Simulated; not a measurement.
Total density of states per atom from the unnamed program at the LDA level (PAW), in 0.25 eV bins, energy from the Fermi level:

```json
[
 {"E (eV)": "-7.85", "states/eV/atom": "0.00"},
 {"E (eV)": "-7.60", "states/eV/atom": "0.00"},
 {"E (eV)": "-7.35", "states/eV/atom": "0.09"},
 {"E (eV)": "-7.10", "states/eV/atom": "0.18"},
 {"E (eV)": "-6.85", "states/eV/atom": "0.25"},
 {"E (eV)": "-6.60", "states/eV/atom": "0.31"},
 {"E (eV)": "-6.35", "states/eV/atom": "0.37"},
 {"E (eV)": "-6.10", "states/eV/atom": "0.43"},
 {"E (eV)": "-5.85", "states/eV/atom": "0.49"},
 {"E (eV)": "-5.60", "states/eV/atom": "0.60"},
 {"E (eV)": "-5.35", "states/eV/atom": "0.74"},
 {"E (eV)": "-5.10", "states/eV/atom": "0.75"},
 {"E (eV)": "-4.85", "states/eV/atom": "0.76"},
 {"E (eV)": "-4.60", "states/eV/atom": "0.74"},
 {"E (eV)": "-4.35", "states/eV/atom": "0.75"},
 {"E (eV)": "-4.10", "states/eV/atom": "0.73"},
 {"E (eV)": "-3.85", "states/eV/atom": "0.73"},
 {"E (eV)": "-3.60", "states/eV/atom": "0.70"},
 {"E (eV)": "-3.35", "states/eV/atom": "0.63"},
 {"E (eV)": "-3.10", "states/eV/atom": "0.61"},
 {"E (eV)": "-2.85", "states/eV/atom": "0.57"},
 {"E (eV)": "-2.60", "states/eV/atom": "0.56"},
 {"E (eV)": "-2.35", "states/eV/atom": "0.54"},
 {"E (eV)": "-2.10", "states/eV/atom": "0.52"},
 {"E (eV)": "-1.85", "states/eV/atom": "0.52"},
 {"E (eV)": "-1.60", "states/eV/atom": "0.50"},
 {"E (eV)": "-1.35", "states/eV/atom": "0.50"},
 {"E (eV)": "-1.10", "states/eV/atom": "0.49"},
 {"E (eV)": "-0.85", "states/eV/atom": "0.49"},
 {"E (eV)": "-0.60", "states/eV/atom": "0.49"},
 {"E (eV)": "-0.35", "states/eV/atom": "0.49"},
 {"E (eV)": "-0.10", "states/eV/atom": "0.48"},
 {"E (eV)": "0.15", "states/eV/atom": "0.48"},
 {"E (eV)": "0.40", "states/eV/atom": "0.50"},
 {"E (eV)": "0.65", "states/eV/atom": "0.50"},
 {"E (eV)": "0.90", "states/eV/atom": "0.52"},
 {"E (eV)": "1.15", "states/eV/atom": "0.54"},
 {"E (eV)": "1.40", "states/eV/atom": "0.59"},
 {"E (eV)": "1.65", "states/eV/atom": "0.63"},
 {"E (eV)": "1.90", "states/eV/atom": "0.62"},
 {"E (eV)": "2.15", "states/eV/atom": "0.60"},
 {"E (eV)": "2.40", "states/eV/atom": "0.59"},
 {"E (eV)": "2.65", "states/eV/atom": "0.63"},
 {"E (eV)": "2.90", "states/eV/atom": "0.62"},
 {"E (eV)": "3.15", "states/eV/atom": "0.53"},
 {"E (eV)": "3.40", "states/eV/atom": "0.44"},
 {"E (eV)": "3.65", "states/eV/atom": "0.38"},
 {"E (eV)": "3.90", "states/eV/atom": "0.31"},
 {"E (eV)": "4.15", "states/eV/atom": "0.31"},
 {"E (eV)": "4.40", "states/eV/atom": "0.26"},
 {"E (eV)": "4.65", "states/eV/atom": "0.24"}
]
```

Task: Which compound is it?
A. Se, R-3m (Se on 3b)
B. Mo2N, R-3m (Mo on 6c, N on 3a)
C. SnSe, Pnma (Sn on 4c, Se on 4c)
D. BeSnN2, R-3m (Be on 3a, Sn on 3b, N on 6c)

Result: A, Se, R-3m (Se on 3b). Within 0.5 eV of the Fermi level: Se 4p 93 %. Projections are on Löwdin-orthogonalised atomic valence shells; empty p or d shells of many metals are not among them.

The start of the workflow was typed in or built on a structure type; the Crystallography Open Database copy checked does not list it. It is not the phase usual at ambient conditions (space group No. 152). The cell lies within 0.15 Å of space group Pm-3m (simple cubic). Its stresses are below 0.01 GPa, but the small rhombohedral distortion is not settled: this cell is slightly flattened along the threefold axis, while the two-atom cell relaxed on a coarser k-mesh came out stretched along it. The LDA relaxation kept the space group of its start, while the two-atom primitive cell (Se on 6c) became a one-atom cell; whether a distortion lowers the energy is not shown. The volume moved by -22 % from the start of the relaxation. Spin–orbit coupling is left out wherever it is not named.

Potentials: the earlier of the program's two PAW sets. The files were generated under PBE; for other functionals the program regenerates the frozen cores, and for LDA and PBEsol the local potential too.
